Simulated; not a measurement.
A run. Input:

Input:
```yaml
crystal:
  lattice:
    - [0.0, 1.8729076603, 1.8729076603]
    - [1.8729076603, 0.0, 1.8729076603]
    - [1.8729076603, 1.8729076603, 0.0]
  atoms:
    - { symbol: Ru, position: [0.0, 0.0, 0.0] }
kpoints:
  mp_grid: { grid: [39, 39, 39] }
hamiltonian:
  xc: lda
  pseudopotentials: { kind: paw }
scf:
  occupations: { method: fermi_dirac, width: 0.1 }
elastic: { mode: relaxed_ion, stencil: two_point, amplitude: 0.005, f_tol: 0.0005 }
```

Output (shortened):

```
Pseudopotential: Ru, paw, valence charge 16
Functional definition: SPW92
Crystal: 1 atoms, lattice volume = 13.140 Å³
Basis set: ecut = 420 eV, 259 PW (Γ)
Bands: 12, of which v1, the nominal top of the filled ones, is band 8 counted from 1 (7 counted from 0)
Symmetry: 48 space group operations
Space group: Fm-3m (ITA 225), of the structure as read, at distance tolerance 2.4e-5 Å
k-points: 1540 of 59319
SCF iter   1: F=—  HF=-5758.192681 eV  |F-HF|=—  |Δ(HF+E_count)|=         —  Δρ=9.78e-3  dr2=4.27e-3  ethr=1.77e-3  ⟨swp⟩=5.0  Hψ=104384  notcnv=0
preconditioner: auto → none
SCF iter   2: F=—  HF=-5758.190798 eV  |F-HF|=—  |Δ(HF+E_count)|=   1.88e-3  Δρ=3.92e-3  dr2=3.75e-4  ethr=2.67e-5  ⟨swp⟩=2.3  Hψ=42531  notcnv=0
SCF iter   3: F=—  HF=-5758.190781 eV  |F-HF|=—  |Δ(HF+E_count)|=   1.73e-5  Δρ=1.53e-3  dr2=5.46e-5  ethr=2.34e-6  ⟨swp⟩=1.1  Hψ=19316  notcnv=0
SCF iter   4: F=—  HF=-5758.190785 eV  |F-HF|=—  |Δ(HF+E_count)|=   4.14e-6  Δρ=1.24e-4  dr2=8.00e-7  ethr=3.41e-7  ⟨swp⟩=2.0  Hψ=23692  notcnv=0
SCF iter   5: F=—  HF=-5758.190785 eV  |F-HF|=—  |Δ(HF+E_count)|=   2.06e-7  Δρ=3.24e-5  dr2=1.22e-7  ethr=5.00e-9  ⟨swp⟩=2.0  Hψ=30976  notcnv=0
SCF iter   6: F=—  HF=-5758.190785 eV  |F-HF|=—  |Δ(HF+E_count)|=   3.75e-8  Δρ=8.95e-6  dr2=9.50e-9  ethr=7.61e-10  ⟨swp⟩=2.6  Hψ=26036  notcnv=0
SCF iter   7: F=—  HF=-5758.190785 eV  |F-HF|=—  |Δ(HF+E_count)|=   3.09e-9  Δρ=1.13e-6  dr2=1.50e-10  ethr=5.93e-11  ⟨swp⟩=2.4  Hψ=26535  notcnv=0
SCF iter   8: F=—  HF=-5758.190785 eV  |F-HF|=—  |Δ(HF+E_count)|=  4.00e-11  Δρ=6.85e-8  dr2=4.30e-13  ethr=9.38e-13 (applied; sched 1.00e-12)  ⟨swp⟩=2.6  Hψ=30272  notcnv=0
SCF iter   9: F=-5758.190785 eV  HF=-5758.190785 eV  |F-HF|=9.09e-13  |Δ(HF+E_count)|=  2.73e-12  Δρ=1.66e-8  dr2=3.10e-14  ethr=1.00e-12  ⟨swp⟩=4.0  Hψ=62093  notcnv=0
SCF 1 converged in 9 iterations: F = -5758.190785 eV  dr2 = 3.10e-14
Crystal: 1 atoms, lattice volume = 13.074 Å³
Symmetry: 16 space group operations
k-points: 4200 of 59319
iter 1 solved again at ethr=4.49e-7 eV; its pass at ethr=3.10e-3 eV (dr2=7.19e-5 eV) is discarded
SCF iter   1: F=—  HF=-5758.190086 eV  |F-HF|=—  |Δ(HF+E_count)|=         —  Δρ=7.53e-4  dr2=3.02e-5  ethr=4.49e-7  ⟨swp⟩=2.0  Hψ=349133  notcnv=0
preconditioner: auto → none
SCF iter   2: F=—  HF=-5758.190078 eV  |F-HF|=—  |Δ(HF+E_count)|=   8.37e-6  Δρ=2.78e-4  dr2=2.81e-6  ethr=1.89e-7  ⟨swp⟩=2.6  Hψ=77001  notcnv=0
SCF iter   3: F=—  HF=-5758.190078 eV  |F-HF|=—  |Δ(HF+E_count)|=   2.23e-7  Δρ=8.54e-5  dr2=3.39e-7  ethr=1.76e-8  ⟨swp⟩=2.0  Hψ=82079  notcnv=0
SCF iter   4: F=—  HF=-5758.190078 eV  |F-HF|=—  |Δ(HF+E_count)|=   2.58e-7  Δρ=1.81e-5  dr2=2.04e-8  ethr=2.12e-9  ⟨swp⟩=2.2  Hψ=67605  notcnv=0
SCF iter   5: F=—  HF=-5758.190078 eV  |F-HF|=—  |Δ(HF+E_count)|=   2.33e-9  Δρ=2.48e-6  dr2=1.46e-10  ethr=1.27e-10  ⟨swp⟩=2.4  Hψ=82291  notcnv=0
SCF iter   6: F=—  HF=-5758.190078 eV  |F-HF|=—  |Δ(HF+E_count)|=  7.55e-11  Δρ=1.22e-7  dr2=1.38e-12  ethr=9.13e-13 (applied; sched 1.00e-12)  ⟨swp⟩=2.2  Hψ=61886  notcnv=0
SCF iter   7: F=-5758.190078 eV  HF=-5758.190078 eV  |F-HF|=1.82e-12  |Δ(HF+E_count)|=  1.82e-12  Δρ=1.22e-8  dr2=8.07e-15  ethr=1.00e-12  ⟨swp⟩=4.5  Hψ=173727  notcnv=0
SCF 2 converged in 7 iterations: F = -5758.190078 eV  dr2 = 8.07e-15
Crystal: 1 atoms, lattice volume = 13.205 Å³
iter 1 solved again at ethr=2.17e-10 eV; its pass at ethr=3.10e-3 eV (dr2=3.47e-8 eV) is discarded
SCF iter   1: F=—  HF=-5758.190366 eV  |F-HF|=—  |Δ(HF+E_count)|=         —  Δρ=2.61e-5  dr2=3.88e-8  ethr=2.17e-10  ⟨swp⟩=2.6  Hψ=344518  notcnv=0
preconditioner: auto → none
SCF iter   2: F=—  HF=-5758.190366 eV  |F-HF|=—  |Δ(HF+E_count)|=   1.08e-8  Δρ=1.03e-5  dr2=3.56e-9  ethr=2.17e-10  ⟨swp⟩=2.5  Hψ=75896  notcnv=0
SCF iter   3: F=—  HF=-5758.190366 eV  |F-HF|=—  |Δ(HF+E_count)|=  7.86e-10  Δρ=4.43e-6  dr2=6.02e-10  ethr=2.23e-11  ⟨swp⟩=2.4  Hψ=78548  notcnv=0
SCF iter   4: F=—  HF=-5758.190366 eV  |F-HF|=—  |Δ(HF+E_count)|=  1.12e-10  Δρ=2.97e-7  dr2=4.41e-12  ethr=3.77e-12  ⟨swp⟩=1.1  Hψ=54281  notcnv=0
SCF iter   5: F=—  HF=-5758.190366 eV  |F-HF|=—  |Δ(HF+E_count)|=  2.73e-12  Δρ=7.89e-8  dr2=1.77e-13  ethr=2.75e-14 (applied; sched 1.00e-12)  ⟨swp⟩=2.2  Hψ=82401  notcnv=0
SCF iter   6: F=-5758.190366 eV  HF=-5758.190366 eV  |F-HF|=0.00e0  |Δ(HF+E_count)|=    0.00e0  Δρ=6.85e-9  dr2=1.81e-15  ethr=1.00e-12  ⟨swp⟩=3.9  Hψ=146890  notcnv=0
SCF 3 converged in 6 iterations: F = -5758.190366 eV  dr2 = 1.81e-15
Crystal: 1 atoms, lattice volume = 13.139 Å³
Symmetry: 8 space group operations
k-points: 8000 of 59319
iter 1 solved again at ethr=5.23e-8 eV; its pass at ethr=3.10e-3 eV (dr2=8.37e-6 eV) is discarded
SCF iter   1: F=—  HF=-5758.190497 eV  |F-HF|=—  |Δ(HF+E_count)|=         —  Δρ=2.32e-4  dr2=4.58e-6  ethr=5.23e-8  ⟨swp⟩=3.3  Hψ=692453  notcnv=0
preconditioner: auto → none
SCF iter   2: F=—  HF=-5758.190496 eV  |F-HF|=—  |Δ(HF+E_count)|=   9.36e-7  Δρ=1.02e-4  dr2=6.23e-7  ethr=2.86e-8  ⟨swp⟩=1.0  Hψ=96126  notcnv=0
SCF iter   3: F=—  HF=-5758.190496 eV  |F-HF|=—  |Δ(HF+E_count)|=   1.71e-7  Δρ=1.86e-5  dr2=1.34e-8  ethr=3.90e-9  ⟨swp⟩=1.1  Hψ=99189  notcnv=0
SCF iter   4: F=—  HF=-5758.190496 eV  |F-HF|=—  |Δ(HF+E_count)|=   2.12e-9  Δρ=3.29e-6  dr2=4.68e-10  ethr=8.36e-11  ⟨swp⟩=2.5  Hψ=139963  notcnv=0
SCF iter   5: F=—  HF=-5758.190496 eV  |F-HF|=—  |Δ(HF+E_count)|=  1.27e-11  Δρ=1.33e-6  dr2=1.84e-10  ethr=2.92e-12  ⟨swp⟩=2.1  Hψ=153786  notcnv=0
SCF iter   6: F=—  HF=-5758.190496 eV  |F-HF|=—  |Δ(HF+E_count)|=  6.46e-11  Δρ=9.61e-8  dr2=3.94e-13  ethr=1.15e-12  ⟨swp⟩=2.5  Hψ=145565  notcnv=0
SCF iter   7: F=-5758.190496 eV  HF=-5758.190496 eV  |F-HF|=1.82e-12  |Δ(HF+E_count)|=  1.82e-12  Δρ=1.87e-8  dr2=1.55e-14  ethr=1.00e-12  ⟨swp⟩=4.0  Hψ=324167  notcnv=0
SCF 4 converged in 7 iterations: F = -5758.190496 eV  dr2 = 1.55e-14
Crystal: 1 atoms, lattice volume = 13.139 Å³
iter 1 solved again at ethr=5.70e-11 eV; its pass at ethr=3.10e-3 eV (dr2=9.12e-9 eV) is discarded
SCF iter   1: F=—  HF=-5758.190496 eV  |F-HF|=—  |Δ(HF+E_count)|=         —  Δρ=1.11e-5  dr2=9.36e-9  ethr=5.70e-11  ⟨swp⟩=2.5  Hψ=652706  notcnv=0
preconditioner: auto → none
SCF iter   2: F=—  HF=-5758.190496 eV  |F-HF|=—  |Δ(HF+E_count)|=   2.88e-9  Δρ=3.36e-6  dr2=4.46e-10  ethr=5.70e-11  ⟨swp⟩=2.5  Hψ=149135  notcnv=0
SCF iter   3: F=—  HF=-5758.190496 eV  |F-HF|=—  |Δ(HF+E_count)|=  1.44e-10  Δρ=1.42e-6  dr2=6.47e-11  ethr=2.79e-12  ⟨swp⟩=2.3  Hψ=153848  notcnv=0
SCF iter   4: F=—  HF=-5758.190496 eV  |F-HF|=—  |Δ(HF+E_count)|=  1.09e-11  Δρ=5.91e-7  dr2=1.08e-11  ethr=4.04e-13 (applied; sched 1.00e-12)  ⟨swp⟩=1.0  Hψ=96070  notcnv=0
SCF iter   5: F=—  HF=-5758.190496 eV  |F-HF|=—  |Δ(HF+E_count)|=  1.82e-12  Δρ=1.05e-7  dr2=3.95e-13  ethr=6.77e-14 (applied; sched 1.00e-12)  ⟨swp⟩=1.0  Hψ=96485  notcnv=0
SCF iter   6: F=-5758.190496 eV  HF=-5758.190496 eV  |F-HF|=9.09e-13  |Δ(HF+E_count)|=    0.00e0  Δρ=7.72e-9  dr2=2.36e-15  ethr=1.00e-12  ⟨swp⟩=4.0  Hψ=322915  notcnv=0
SCF 5 converged in 6 iterations: F = -5758.190496 eV  dr2 = 2.36e-15
SCF converged after 9 iterations
Free energy (F): -5758.190785 eV
Harris-Foulkes:  -5758.190785 eV  (|F-HF|=9.09e-13)
Internal energy: -5758.157245 eV  (E = F + TS)
E sigma→0 (E₀):  -5758.174015 eV
Entropy (-TS):   -0.033540 eV (-33.540 meV/atom)
Fermi energy:    24.082457 eV
--- Per-component energies (eV) ---
  E_band       = -43.161236
  E_kinetic    = 515.772374
  E_local      = -1228.089024  (includes V_loc(G=0)·N_el)
  E_nonlocal   = 348.574128
  E_hartree    = 392.523297
  E_xc         = -190.093014
  E_vxc        = -239.632193  (∫ρ·V_xc dr)
  E_paw        = -3341.403000  (= ΣΔE_a)
  E_vpaw       = -224.832875  (= ΣTr[D̂ρ^β])
  E_aug_tail   = -0.000248  (compensation charges beyond the density's cutoff)
  E_ewald      = -2256.013443
  E_core_change = 0.571685  (= ΣΔE_core)
  E_smearing   = -0.033540  (= −TS)
  E_closure    = 0.000000  (closes the sum)
  Σ components = -5758.190785   (vs F -5758.190785, Δ=0.00e0)
  [band-id]    e_kinetic+e_local+e_nonlocal+2·e_hartree+e_vxc+e_vpaw+e_augmentation_tail = -43.161243   (vs E_band -43.161236, Δ=-6.94e-6)
--- Forces (eV/Å), atoms counted from 1 ---
  atom   1  Ru     0.00000000     0.00000000     0.00000000
  max |Σ_I F_I| component: 0.0 eV/Å
--- Stress (GPa, compression-positive) ---
        0.339312       0.000000       0.000000
        0.000000       0.339312       0.000000
        0.000000       0.000000       0.339312
  P = ⅓ Tr σ = 0.3393 GPa (3.393 kbar)
--- Band table (eV; the first three rows and the last of 1540) ---
  k-point 0: bands = ["-48.8700", "-18.2281", "-18.2281", "-18.2281", "15.9285", "21.3516", "21.3516", "21.3516", "23.9546", "23.9546", "38.9072", "44.6260"]
  k-point 1: bands = ["-48.8687", "-18.2363", "-18.2292", "-18.2292", "15.9580", "21.3354", "21.3645", "21.3645", "23.9458", "23.9458", "38.9576", "44.4857"]
  k-point 2: bands = ["-48.8647", "-18.2606", "-18.2323", "-18.2323", "16.0454", "21.2885", "21.4021", "21.4021", "23.9209", "23.9209", "39.1059", "44.1067"]
  k-point 1539: bands = ["-48.5899", "-19.0291", "-19.0038", "-18.6770", "18.9161", "20.3346", "20.5932", "23.5580", "26.4766", "34.7397", "34.9055", "36.4737"]
--- Elastic constants: 2 strain directions × 2 members + reference (group order 48) ---
  dense FFT box of the reference and of every strained cell: 18×18×18
  strains applied: 11, 23; error gains: componentwise 1.00 (the most a stress slope's error grows in a printed constant), spectral 1.73 (1 for all six strains …
  C = ∂σ_k/∂η_j (tension-positive GPa; Voigt order 11 22 33 23 13 12):
       549.108    266.620    266.620      0.000      0.000      0.000
       266.620    549.108    266.620      0.000      0.000      0.000
       266.620    266.620    549.108      0.000      0.000      0.000
         0.000      0.000      0.000    281.816      0.000      0.000
         0.000      0.000      0.000      0.000    281.816      0.000
         0.000      0.000      0.000      0.000      0.000    281.816
  reference stress σ⁰ (GPa):     -0.339     -0.339     -0.339      0.000      0.000      0.000
  C* (energy form; C + prestress term) asymmetry max|C*_kj − C*_jk| = 5.559e-15 GPa — a small one proves nothing (zero by symmetry where the batch's group is …
  moduli (Voigt/Reuss/Hill, GPa): K = 360.78/360.78/360.78   G = 225.59/201.57/213.58   E = 535.14   ν = 0.253
  mechanically stable: yes (min eigenvalue of sym C = 281.82 GPa)
  where every solve meets its electron count the energy-path curvature estimates C_jj along a normal strain and C_jj − ¼(σ⁰_aa + σ⁰_bb) along a shear (ab), of …
  strain η (Voigt 11):  stress-route row diagonal C_11 = 549.11 GPa, energy-path curvature d²(F+E_count+ΔE)/dδ²/Ω₀ = 549.04 GPa
         δ    σ_11 (GPa)             F (eV)   n_scf  n_hpsi   n_pw
    -5.000e-3      -3.1279       -5758.1900775       7  946520    271   relax 0 steps, max|allowed force component| 0.00e0 eV/Å
     5.000e-3       2.3631       -5758.1903664       6  835330    272   relax 0 steps, max|allowed force component| 0.00e0 eV/Å
  strain η (Voigt 23):  stress-route row diagonal C_44 = 281.82 GPa, energy-path curvature d²(F+E_count+ΔE)/dδ²/Ω₀ = 281.99 GPa
         δ    σ_23 (GPa)             F (eV)   n_scf  n_hpsi   n_pw
    -5.000e-3      -1.4091       -5758.1904958       7  1751677    271   relax 0 steps, max|allowed force component| 0.00e0 eV/Å
     5.000e-3       1.4091       -5758.1904958       6  1571525    271   relax 0 steps, max|allowed force component| 0.00e0 eV/Å
```

Cost: roughly 7 core-minutes on shared cores.

The workflow started from an entry of the Crystallography Open Database (COD), which files this formula under 2 space groups. It is not the phase usual at ambient conditions (space group No. 194). Symmetry was held in the LDA relaxation; whether a distortion lowers the energy is not shown. The run is not spin-polarised. As this level gives no gap, shear constants depend on the k-mesh and smearing (Fermi–Dirac, 0.1 eV here). On the denser mesh and wider smearing of the elastic run this cell carries a stress of 0.3 GPa. Spin–orbit coupling is left out wherever it is not named.

Potentials: the later of the program's two PAW sets.

The program is a plane-wave DFT code.
